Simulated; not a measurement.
**Frozen-phonon scan for HfO2 (tetragonal-ZrO2 type, space group P4_2/nmc)**

HfO$_{2}$ (tetragonal-ZrO2 type, space group P4_2/nmc)

```yaml
crystal:
  lattice:
    - [3.60443, 0.00000, 0.00000]
    - [0.00000, 3.60443, 0.00000]
    - [0.00000, 0.00000, 10.52853]
  atoms:
    - { symbol: Hf, position: [0.00000, 0.00000, 0.00000] }
    - { symbol: Hf, position: [0.00000, 0.00000, 0.50000] }
    - { symbol: Hf, position: [0.50000, 0.50000, 0.25000] }
    - { symbol: Hf, position: [0.50000, 0.50000, 0.75000] }
    - { symbol: O, position: [0.00000, 0.50000, 0.09662] }
    - { symbol: O, position: [0.00000, 0.50000, 0.59662] }
    - { symbol: O, position: [0.00000, 0.50000, 0.34662] }
    - { symbol: O, position: [0.00000, 0.50000, 0.84662] }
    - { symbol: O, position: [0.50000, 0.00000, 0.15338] }
    - { symbol: O, position: [0.50000, 0.00000, 0.65338] }
    - { symbol: O, position: [0.50000, 0.00000, 0.40338] }
    - { symbol: O, position: [0.50000, 0.00000, 0.90338] }
```

A phonon eigenvector at Z = (0.0, 0.0, 0.5) is frozen into this cell: atom i moves by Q times the vector below, so Q is the largest atomic displacement, in Å. The cell is held. It is one choice among 2 degenerate patterns. (q is in reciprocal vectors of the primitive cell; the cell shown is doubled to hold the pattern.)

| atom | x | y | z |
|---|---|---|---|
| Hf1 | 0.000 | 0.030 | 0.000 |
| Hf2 | 0.000 | -0.030 | 0.000 |
| Hf3 | 0.000 | -0.030 | 0.000 |
| Hf4 | 0.000 | 0.030 | 0.000 |
| O5 | 0.000 | -0.069 | 0.000 |
| O6 | 0.000 | 0.069 | 0.000 |
| O7 | 0.000 | 1.000 | 0.000 |
| O8 | 0.000 | -1.000 | 0.000 |
| O9 | 0.000 | 0.069 | 0.000 |
| O10 | 0.000 | -0.069 | 0.000 |
| O11 | 0.000 | 1.000 | 0.000 |
| O12 | 0.000 | -1.000 | 0.000 |

All values below come from PBE (plane waves to 420 eV, PAW, scalar-relativistic). k mesh 9×9×3 (Γ-centred), Fermi-Dirac smearing 0.05 eV. The energy includes the smearing's −TS. Compression counts positive. HfO2 is run without spin polarisation. HfO2 was relaxed with its symmetry unable to fall. Spin-orbit coupling is left out, though Hf is heavy. This is a high-temperature form of HfO2. ΔE is measured from the undisplaced structure.

```
Q (Å)   ΔE (meV/cell)  −dE/dQ from forces (eV/Å)  P (GPa)
------  -------------  -------------------------  -------
-0.110            0.5                      0.029     0.05
-0.092            0.1                      0.014     0.04
-0.073           -0.1                      0.004     0.02
-0.055           -0.1                     -0.001     0.01
-0.037           -0.1                     -0.002     0.01
-0.018            0.0                     -0.002     0.00
0.000             0.0                      0.000     0.00
0.018             0.0                      0.002     0.00
0.037            -0.1                      0.002     0.01
0.055            -0.1                      0.001     0.01
0.073            -0.1                     -0.004     0.02
0.092             0.1                     -0.014     0.04
0.110             0.5                     -0.029     0.05
```

Summary:

| Quantity | Value |
|---|---|
| Energy at Q = 0.110 Å | 0.5 meV/cell |
| Space group of the distorted cell | Pnma (No. 62), lowered from P4_2/nmc |
| Symmetry of the curve | even: the same for both signs |
| Harmonic wavenumber from the curvature (finite differences) | 21i cm⁻¹ |
| Wavenumber by perturbation theory (DFPT, on another k mesh) | 21i cm⁻¹ |

(A displaced cell: forces are minus the slopes of the energy, force constants its curvatures, and phonons follow from these.)
